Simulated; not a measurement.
Data:

LiCl (rock salt, Fm-3m), a = b = c = 4.964 Å, α = β = γ = 90.00°; the cell used has 2 atoms.

This is the LDA-relaxed structure.

Problem. All from the unnamed program at the LDA level (PAW), unless another level is named. Estimate the static dielectric constant ε0 (ions relaxed, cell fixed)?

Solution. 10.4.

Problem. And the electronic dielectric constant ε∞ (DFPT)?

Solution. 3.18.

Symmetry was held in the LDA relaxation; phonons on a q-mesh show no instability.

Potentials: the later of the program's two PAW sets.
